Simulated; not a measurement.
An input:

Input:
```yaml
crystal:
  lattice:
    - [0.0, 4.1448061344, 4.1448061344]
    - [4.1448061344, 0.0, 4.1448061344]
    - [4.1448061344, 4.1448061344, 0.0]
  atoms:
    - { symbol: Cs, position: [0.25, 0.25, 0.25] }
    - { symbol: Cs, position: [0.75, 0.75, 0.75] }
    - { symbol: Se, position: [0.0, 0.0, 0.0] }
kpoints:
  mp_grid: { grid: [6, 6, 6] }
  band_path:
    path:
      - [[0.0, 0.0, 0.0], [0.5, 0.0, 0.5], [0.625, 0.25, 0.625]]  # Γ-X-U
      - [[0.375, 0.375, 0.75], [0.0, 0.0, 0.0], [0.5, 0.5, 0.5], [0.5, 0.25, 0.75], [0.5, 0.0, 0.5]]  # K-Γ-L-W-X
      - [VBM, CBM]
    npoints: 18
basis: { xc_grid: 2 }
hamiltonian:
  xc: pbesol
  pseudopotentials: { kind: paw }
scf:
  n_extra_bands: 8
  convergence: { dr2_threshold: 0.0000000001 }
  occupations: { method: fixed }
checkpoint: { write: static.run }
output:
  forces: true
  stress: true
  eigenvalues: true
  cutoff_correction: 700 eV
  dos:
    e_range: [-15.0, 12.0]
    de: 0.05
    nscf_kmesh: { grid: [9, 9, 9] }
    projected: { site_lists: { cell: [Cs, Se] } }
```

How many symmetry operations and irreducible k-points will the run report?

48 operations, 16 of 216 k-points.

With a cutoff of 420 eV, how many plane waves at Γ?

2733.

It took around 23 core-seconds (rough) on shared server cores.

Space group Fm-3m (anti-fluorite). The first step of the workflow began from a Materials Project structure, measured or hypothetical; the Crystallography Open Database copy checked does not list it. Whether it is the stable phase at ambient conditions was not checked. Symmetry was held in the PBEsol relaxation; its stability against distortions is not shown here. Spin–orbit coupling is left out wherever it is not named.

Potentials: the later of the program's two PAW sets.

The program is a plane-wave DFT code.
